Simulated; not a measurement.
MgO:
```cif
data_Mg2O2
_chemical_formula_sum 'Mg2 O2'
_space_group_name_H-M_alt 'P63/mmc'
_space_group_IT_number 194
_space_group_name_Hall '-P 6c 2c'
_cell_length_a 3.45166
_cell_length_b 3.45166
_cell_length_c 4.13954
_cell_angle_alpha 90.000
_cell_angle_beta 90.000
_cell_angle_gamma 120.000
loop_
_atom_site_label
_atom_site_type_symbol
_atom_site_symmetry_multiplicity
_atom_site_Wyckoff_symbol
_atom_site_fract_x
_atom_site_fract_y
_atom_site_fract_z
_atom_site_occupancy
Mg1 Mg 2 c 0.33333 0.66667 0.25000 1
O1 O 2 d 0.66667 0.33333 0.25000 1
```

Relaxed at zero pressure with LDA (plane waves, PAW).

### Question
The volume is raised by 9 % and shape and atoms relax at that volume. What pressure results, and how do the axes share the change?

### Answer
-10.2 GPa; a 3.1 %, b 3.1 %, c 2.5 %; the energy rises by 33 meV/atom.

### Question
The gap sampled on the k-mesh is 3.49 eV before. And after?

### Answer
3.07 eV.

The new structure, with all sites fixed by symmetry:

Space group P6₃/mmc (No. 194); a = b = 3.5598 Å, c = 4.2422 Å, α = β = 90.00°, γ = 120.00°

```csv
atom,site,symmetry,x,y,z
Mg,2c,-6m2,0.3333,0.6667,0.2500
O,2d,-6m2,0.6667,0.3333,0.2500
```

The phase is kept; no other phase was compared at this pressure.

Space group P6_3/mmc. The workflow started from a Materials Project entry (that database holds measured and hypothetical structures alike); the Crystallography Open Database copy checked does not list it. It is not the phase usual at ambient conditions (space group No. 225). The cell was relaxed with LDA under the symmetry of its start; phonons on a q-mesh show no instability.

Potentials: the earlier of the program's two PAW sets. The files were generated under PBE; for other functionals the program regenerates the frozen cores, and for LDA and PBEsol the local potential too.
